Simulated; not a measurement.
Starting cell, Sc$_{3}$InN (anti-perovskite):

```xyz
5
Lattice="4.4159 0.0000 0.0000 0.0000 4.4159 0.0000 0.0000 0.0000 4.4159" Properties=species:S:1:pos:R:3 pbc="T T T"
Sc     2.2080     2.2080     0.0000
Sc     0.0000     2.2080     2.2080
Sc     2.2080     0.0000     2.2080
In     0.0000     0.0000     0.0000
N      2.2080     2.2080     2.2080
```

Scan: atom 5 (N, nearest neighbour Sc at 2.208 Å; its periodic images, 4.4 Å or more away, move with it) is displaced along Cartesian [110], direction (0.707, 0.707, 0.000) in Cartesian axes, by s. The other atoms stay.

All values below come from PBEsol (plane waves to 420 eV, PAW, scalar-relativistic). k mesh 9×9×9 (Γ-centred), Fermi-Dirac smearing 0.05 eV. The energy includes the smearing's −TS. With partly filled bands, energies and forces of such displacements shift with the k mesh and the smearing. Sc3InN is run without spin polarisation. Sc3InN was relaxed with its symmetry unable to fall. The zero of ΔE is the undisplaced structure. The last digit holds for this mesh only.

| s (Å) | ΔE (meV/cell) |
|---|---|
| -0.220 | 259.9 |
| -0.176 | 166.6 |
| -0.132 | 93.8 |
| -0.088 | 41.7 |
| -0.044 | 10.4 |
| 0.000 | 0.0 |
| 0.044 | 10.4 |
| 0.088 | 41.7 |
| 0.132 | 93.8 |
| 0.176 | 166.6 |
| 0.220 | 259.9 |

Question: What force constant k = d²E/ds² at s = 0 does the table give?

Answer: 11 eV/Å². It is the second difference of the nearest points, corrected with the next pair.

Question: With k = 10.78 eV/Å² from the forces, is the well harmonic out to s = 0.220 Å?

Answer: ½ks² = 261 meV/cell against the computed 260 meV/cell, so the well is close to harmonic there.

(A displaced cell: forces are minus the slopes of the energy, force constants its curvatures, and phonons follow from these.)
